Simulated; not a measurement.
Q: AlRh (CsCl type, Pm-3m) is relaxed with DFT-r²SCAN with PAW potentials. What lattice parameters of the conventional cell result?

A: a = 2.977 Å.

A made-up cell: these elements were put on the sites of a structure type; the Crystallography Open Database copy checked does not list it. Its standing as an ambient phase is unchecked. The cell was relaxed with r²SCAN under the symmetry of its start; its stability against distortions is not shown here. The run is not spin-polarised.

Potentials: the earlier of the program's two PAW sets.
